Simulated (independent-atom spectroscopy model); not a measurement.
## X-ray reflectivity of AlAs / SrTiO₃

Model calculation of the specular X-ray reflectivity by Parratt recursion with Névot-Croce roughness and Henke factors; no beam divergence or background; θ is the grazing angle of incidence, not 2θ. Photon energy 6930.3 eV; layers from the top.

```csv
layer,density (g/cm³),thickness (nm),roughness of its top (nm)
AlAs,3.21,3.81,0.36
SrTiO₃,5.12,substrate,0.67
```

(θ (°), log₁₀ R): (0.100, -0.01), (0.150, -0.02), (0.200, -0.03), (0.250, -0.04), (0.300, -0.07), (0.350, -0.17), (0.400, -0.91), (0.450, -1.46), (0.500, -1.90), (0.550, -2.32), (0.600, -2.74), (0.650, -3.18), (0.700, -3.58), (0.750, -3.76), (0.800, -3.71), (0.850, -3.59), (0.900, -3.51), (0.950, -3.46), (1.000, -3.43), (1.050, -3.43), (1.100, -3.45), (1.150, -3.48), (1.200, -3.53), (1.250, -3.58), (1.300, -3.65), (1.350, -3.72), (1.400, -3.80), (1.450, -3.90), (1.500, -3.99), (1.550, -4.10), (1.600, -4.22), (1.650, -4.34), (1.700, -4.46), (1.750, -4.59), (1.800, -4.73), (1.850, -4.85), (1.900, -4.97), (1.950, -5.07), (2.000, -5.15), (2.050, -5.21), (2.100, -5.25), (2.150, -5.27), (2.200, -5.29), (2.250, -5.30), (2.300, -5.31), (2.350, -5.33), (2.400, -5.36), (2.450, -5.39), (2.500, -5.42), (2.550, -5.46), (2.600, -5.51), (2.650, -5.56), (2.700, -5.62), (2.750, -5.68), (2.800, -5.75), (2.850, -5.81), (2.900, -5.88), (2.950, -5.95), (3.000, -6.02), (3.050, -6.09)

The reflectivity stays below one half from 0.4° on. Away from its ends the grid shows 1 minimum deeper than 0.02 in log₁₀ R, and log₁₀ R is -6.1 at 3.05°.
